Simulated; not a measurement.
**K₂GaAuBr₆: what symmetry allows forces and stress to be**

```xyz
10
Lattice="0.0000 5.1518 5.3139 5.1518 0.0000 5.3139 5.1518 5.1518 0.0000" Properties=species:S:1:pos:R:3 pbc="T T T"
K     7.7277    7.7277    7.9709
K     2.5759    2.5759    2.6570
Ga    0.0000    0.0000    0.0000
Au    5.1518    5.1518    5.3139
Br    2.3972    5.1518    5.1286
Br    5.1518    5.1518    3.0380
Br    7.9065    5.1518    5.1286
Br    5.1518    2.3972    5.4992
Br    5.1518    7.9065    5.4992
Br    5.1518    5.1518    7.5898
```

The calculation used DFT PBE, scalar-relativistic, plane waves, PAW.

Cutoff 420 eV; k points 6×6×6 on the computed 10-atom cell (Γ-centred); Gaussian smearing, width 0.10 eV; no spin polarisation.

This distorted cell has space group I-42m, with 8 operations.

Problem. Without a calculation: in which directions can each atom feel a force?

Solution. A force must be left unchanged by every operation that keeps its atom in place, so it lies in the space that those operations leave fixed. Atoms that the group maps onto each other feel forces of one size.
| atom | site symmetry | operations at the site | equivalent to atom | allowed force (Cartesian) |
| --- | --- | --- | --- | --- |
| K1 | -4.. | 4 | 1 | none |
| K2 | -4.. | 4 | 1 | none |
| Ga3 | -42m | 8 | 3 | none |
| Au4 | -42m | 8 | 4 | none |
| Br5 | ..m | 2 | 5 | in the plane normal to (0.00, 1.00, 0.00) |
| Br6 | 2.mm | 4 | 6 | along (0.00, 0.00, 1.00) |
| Br7 | ..m | 2 | 5 | in the plane normal to (0.00, 1.00, 0.00) |
| Br8 | ..m | 2 | 5 | in the plane normal to (1.00, 0.00, 0.00) |
| Br9 | ..m | 2 | 5 | in the plane normal to (1.00, 0.00, 0.00) |
| Br10 | 2.mm | 4 | 6 | along (0.00, 0.00, 1.00) |

That leaves 3 independent force components of 30. A relaxation in this cell that keeps the symmetry moves the atoms in these directions alone.

Problem. And the stress tensor?

Solution. It must be invariant under the point group, which leaves 2 independent components: yz, xz, xy vanish; xx = yy.

Problem. Do the computed values obey this?

Solution. Yes. Forces (eV/Å):
```
K1   0.000  0.000  0.000
K2   0.000  0.000  0.000
Ga3  0.000  0.000  0.000
Au4  0.000  0.000  0.000
Br5 -0.136  0.000 -0.059
Br6  0.000  0.000 -3.544
Br7  0.136  0.000 -0.059
Br8  0.000 -0.136  0.059
Br9  0.000  0.136  0.059
Br10 0.000  0.000  3.544
```

Stress (GPa, compression positive, xx yy zz yz xz xy): 7.07 7.07 10.21 0.00 0.00 0.00. The program imposes the same operations on density, forces and stress, so this confirms the analysis and is no independent test of the calculation.

Spin–orbit coupling is left out, which can shift energies with elements as heavy as these.

Run time: the PBE single point behind this (10 atoms in its input) needed 54 s on 2 threads (processor not recorded). Command: `dft run input.yaml --threads 2 --pin off --max-ram 2662MiB --backend cpu --events-out ev --progress --plain --runs-dir out`. The program was a development build.
